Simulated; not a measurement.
YIr2 single point

The input, for the program (plane waves, PAW):

```yaml
crystal:
  lattice:
    - [0.0, 3.95477558, 3.95477558]
    - [3.95477558, 0.0, 3.95477558]
    - [3.95477558, 3.95477558, 0.0]
  atoms:
    - { symbol: "Y", position: [0.0, 0.0, 0.0] }
    - { symbol: "Y", position: [0.25, 0.25, 0.25] }
    - { symbol: Ir, position: [0.625, 0.625, 0.625] }
    - { symbol: Ir, position: [0.125, 0.625, 0.625] }
    - { symbol: Ir, position: [0.625, 0.625, 0.125] }
    - { symbol: Ir, position: [0.625, 0.125, 0.625] }
  symmetry: { tolerance: 0.0003 }
kpoints:
  mp_grid: { grid: [8, 8, 8], shift: [0, 0, 0] }
  band_path:
    path:
      - [0.0, 0.0, 0.0]
      - [0.5, 0.0, 0.5]
      - [0.625, 0.25, 0.625]
      - [0.375, 0.375, 0.75]
      - [0.0, 0.0, 0.0]
      - [0.5, 0.5, 0.5]
      - [0.5, 0.25, 0.75]
      - [0.5, 0.0, 0.5]
    npoints: 8
magnetization:
  spin_polarized: false
scf:
  occupations: { method: fermi_dirac, width: 0.0827 }
  lower_state_search: "off"
  max_iter: 200
hamiltonian:
  pseudopotentials: { kind: paw }
  xc: r2scan
basis:
  ecutwfc: 500
  fft_grid_basis: typed
output:
  forces: true
  stress: true
  eigenvalues: true
  bader: true
  populations: true
  elf: true
  write_potential: true
  volumetric_format: npy
  dos:
    e_range: [-12, 8]
    de: 0.05
    projected: { site_lists: { Ir: [Ir], "Y": ["Y"] } }
checkpoint:
  read: saved_state
```

The saved state is an earlier solution for the same cell, perhaps on another mesh. 

Output (shortened):

```
SCF iter   1: F=-55518.3539 eV  Δρ=3.05e-3  dr2=1.71e-2  dr2_τ=6.90e-3
SCF iter   2: F=-55518.3667 eV  Δρ=9.68e-4  dr2=3.22e-4  dr2_τ=1.10e-3
SCF iter   3: F=-55518.3667 eV  Δρ=5.48e-4  dr2=1.09e-4  dr2_τ=5.04e-5
SCF iter   4: F=-55518.3668 eV  Δρ=1.95e-4  dr2=1.54e-5  dr2_τ=5.66e-6
SCF iter   5: F=-55518.3670 eV  Δρ=3.37e-5  dr2=6.54e-7  dr2_τ=1.49e-7
SCF iter   6: F=-55518.3670 eV  Δρ=3.76e-6  dr2=1.01e-8  dr2_τ=1.52e-9
Free energy (F): -55518.3670 eV
Harris-Foulkes:  -55518.3670 eV  (|F-HF|=1.39e-8)
Internal energy: -55518.2738 eV  (E = F + TS)
E sigma→0 (E₀):  -55518.3204 eV
Entropy (-TS):   -0.0932 eV (-15.533 meV/atom)
Fermi energy:    16.0769 eV
--- Per-component energies (eV) ---
  E_band       = -1082.3532
  E_kinetic    = 3081.0525
  E_local      = -7841.3674  (includes V_loc(G=0)·N_el)
  E_nonlocal   = 395.9830
  E_hartree    = 2999.7305
  E_xc         = -1350.1219
  E_vxc        = -1768.5448  (∫ρ·V_xc dr)
  E_paw        = -42680.8352  (= ΣΔE_a)
  E_vpaw       = -1056.8558  (= ΣTr[D̂ρ^β])
  E_aug_tail   =  0.0000  (compensation charges beyond the density's cutoff)
  E_vtau       = 107.9226  (kinetic-family band-sum trace: ∫τ·v_τ [+ j·A + Jᵃ·Aᵃ] dr)
  E_ewald      = -10121.1398
  E_core_change = -1.5755  (= ΣΔE_core)
  E_smearing   = -0.0932  (= −TS)
--- Stress (GPa, compression-positive) ---
      -21.8344       0.0000       0.0000
        0.0000     -21.8344       0.0000
        0.0000       0.0000     -21.8344
  P = ⅓ Tr σ = -21.8344 GPa (-218.344 kbar)
--- Löwdin populations: 6 sites ---
  site symbol       q [e]
     0      Y     10.6934
     1      Y     10.6934
     2     Ir     16.9468
     3     Ir     16.9468
     4     Ir     16.9468
     5     Ir     16.9468
  spilling = 0.0092 (of n_electrons = 90.0000)
--- Bader charges: 6 sites ---
  site symbol  charge [e]  shift [e]
     0      Y      1.7980     0.0000
     1      Y      1.7980     0.0000
     2     Ir     -0.8990     0.0000
     3     Ir     -0.8990     0.0000
     4     Ir     -0.8990     0.0000
     5     Ir     -0.8990     0.0000
```

Origin: a known structure type with other elements, at an estimated volume, so it need not be a known compound. Caveats: atoms or cell far from equilibrium.

The run behind this (6 atoms in its input) took 75 s of wall time on one thread (processor not recorded). The program was a development build.
